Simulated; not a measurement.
CsClO: settings compared

Run with:

```bash
dft run input.yaml --threads 1 --pin off --max-ram 2560MiB --backend cpu --events-out ev --progress --plain --runs-dir out
```

Input:

```yaml
crystal:
  lattice:
    - [4.341816, 0.0, 0.0]
    - [0.0, 4.341816, 0.0]
    - [0.0, 0.0, 7.359379]
  atoms:
    - { symbol: Cl, position: [0.0, 0.5, 0.635] }
    - { symbol: Cl, position: [0.5, 0.0, 0.365] }
    - { symbol: O, position: [0.0, 0.0, 0.0] }
    - { symbol: O, position: [0.5, 0.5, 0.0] }
    - { symbol: Cs, position: [0.0, 0.5, 0.18] }
    - { symbol: Cs, position: [0.5, 0.0, 0.82] }
  symmetry: { tolerance: 0.0003 }
kpoints:
  mp_grid: { grid: [4, 4, 3], shift: [0, 0, 0] }
magnetization:
  spin_polarized: false
scf:
  occupations: { method: fermi_dirac }
hamiltonian:
  pseudopotentials: { kind: paw }
  xc: pbe
basis:
  ecutwfc: 420
output:
  forces: true
  stress: true
  eigenvalues: true
  write_density: true
  write_potential: true
  elf: true
  volumetric_format: npy
```

Origin of the cell: a known structure type with other elements, at an estimated volume, so it need not be a known compound.

The smearing width isn't typed, so it takes its default of 0.1 eV.

Output of this run (shortened):

```
Pseudopotentials: kind: paw
Pseudopotential: Cl, paw, valence charge 7, recommended cutoff 420 eV (normal), Cl.paw
Pseudopotential: O, paw, valence charge 6, recommended cutoff 420 eV (normal), O.paw
Pseudopotential: Cs, paw, valence charge 9, recommended cutoff 420 eV (normal), Cs.paw
Functional definition: PBE
  exchange = pbe_x(kappa = kappa, mu = beta*pi^2/3)
  correlation = pbe_c(beta = beta)
Crystal: 6 atoms, lattice volume = 138.734 Å³
Basis set: ecut = 420 eV, 2705 PW (Γ), exchange–correlation on 60×60×100 points (8 copies of the dense FFT grid, shifted against one another)
Bands: 28, of which v1, the nominal top of the filled ones, is band 22 counted from 1 (21 counted from 0)
Symmetry: 16 space group operations
Space group: P4/nmm (ITA 129), of the structure as read, at distance tolerance 1.6e-3 Å
[… 7 lines left out …]
Initial density: superposition of atomic densities (neutral atoms: chi_scale 0, normalization atom), corrected by the library's trained network
Functional: x = pbe(κ = 0.804, μ = 0.219515), c = pbe(β = 0.066725)
SCF iter   1: F=—  HF=-14630.307498 eV  Δρ=3.06e-2  dr2=2.88e0
SCF iter   2: F=—  HF=-14630.213117 eV  Δρ=1.68e-2  dr2=7.65e-1
SCF iter   3: F=—  HF=-14630.176071 eV  Δρ=8.25e-3  dr2=1.45e-1
SCF iter   4: F=—  HF=-14630.160880 eV  Δρ=3.12e-3  dr2=2.28e-2
SCF iter   5: F=—  HF=-14630.155488 eV  Δρ=1.93e-3  dr2=4.89e-3
SCF iter   6: F=—  HF=-14630.154759 eV  Δρ=6.07e-4  dr2=1.15e-3
SCF iter   7: F=—  HF=-14630.154782 eV  Δρ=1.66e-4  dr2=4.24e-5
SCF iter   8: F=—  HF=-14630.154686 eV  Δρ=6.52e-5  dr2=1.35e-5
SCF iter   9: F=-14630.154685 eV  HF=-14630.154685 eV  Δρ=5.05e-6  dr2=4.87e-8
SCF 1 converged in 9 iterations: F = -14630.154685 eV  dr2 = 4.87e-8
SCF converged after 9 iterations
Free energy (F): -14630.154685 eV
Harris-Foulkes:  -14630.154685 eV  (|F-HF|=6.09e-9)
Internal energy: -14629.714448 eV  (E = F + TS)
E sigma→0 (E₀):  -14629.934566 eV
Entropy (-TS):   -0.440237 eV (-73.373 meV/atom)
Fermi energy:    3.779412 eV
--- Per-component energies (eV) ---
  E_band       = -106.892524
  E_kinetic    = 954.641944
  E_local      = -1726.638752  (includes V_loc(G=0)·N_el)
  E_nonlocal   = 216.548484
  E_hartree    = 617.616254
  E_xc         = -708.686438
  E_vxc        = -683.121935  (∫ρ·V_xc dr)
  E_paw        = -11765.735044  (= ΣΔE_a)
  E_vpaw       = -103.558994  (= ΣTr[D̂ρ^β])
  E_aug_tail   = 0.004756  (compensation charges beyond the density's cutoff)
  E_ewald      = -2217.465651
  E_smearing   = -0.440237  (= −TS)
  Σ components = -14630.154685   (vs F -14630.154685, Δ=0.00e0)
--- Forces (eV/Å), atoms counted from 1 ---
  atom   1  Cl     0.000000     0.000000     0.095320
  atom   2  Cl     0.000000     0.000000    -0.095320
  atom   3  O      0.000000     0.000000    -0.000000
  atom   4  O      0.000000     0.000000    -0.000000
  atom   5  Cs     0.000000     0.000000     1.333984
  atom   6  Cs     0.000000     0.000000    -1.333984
  max |Σ_I F_I| component: 0.00e0 eV/Å
--- Stress (GPa, compression-positive) ---
        7.105354       0.000000       0.000000
        0.000000       7.105354       0.000000
        0.000000       0.000000       5.647892
  P = ⅓ Tr σ = 6.6195 GPa (66.195 kbar)
```

The same input was run again with these changes:

1. `scf.convergence.dr2_threshold` default → 1.0e-06
2. `scf.algorithm` default → direct_min; `scf.eigensolver.kind` default → davidson
3. `scf.algorithm` default → direct_min
4. `kpoints.mp_grid.grid` [4, 4, 3] → [4, 3, 4]; `scf.max_iter` default → 50

```
 run        end  SCF iterations  P (GPa)  max force component (eV/Å)  gap on mesh (eV)  moment (μB)  ΔE(σ→0) (meV/atom)
base  converged               9     6.62                       1.334              none            –                   0
   1  converged               9     6.62                       1.334              none            –                0.00
   2  converged               7     6.62                       1.334              none            –                0.00
   3  converged               7     6.62                       1.334              none            –                0.00
   4  converged              10     6.51                       1.299              none            –               -5.56
```

Energies are compared only where functional, datasets, charge and starting cell are the same.

Not properties of the system: run 4 (a mesh that breaks the symmetry).

Caveats of the base run: no spin, though holes on the anions or broken bonds may carry moments; the k mesh is coarse if the cell is a metal.

Run 1: the SCF threshold is loose for forces.
Run 4: the k mesh keeps only part of the crystal's symmetry.

The base run ran for 2.3 s on 1 thread of Intel(R) Xeon(R) 6975P-C (Granite Rapids), on a shared host, peak memory 0.45 GiB, from the program's own first density.
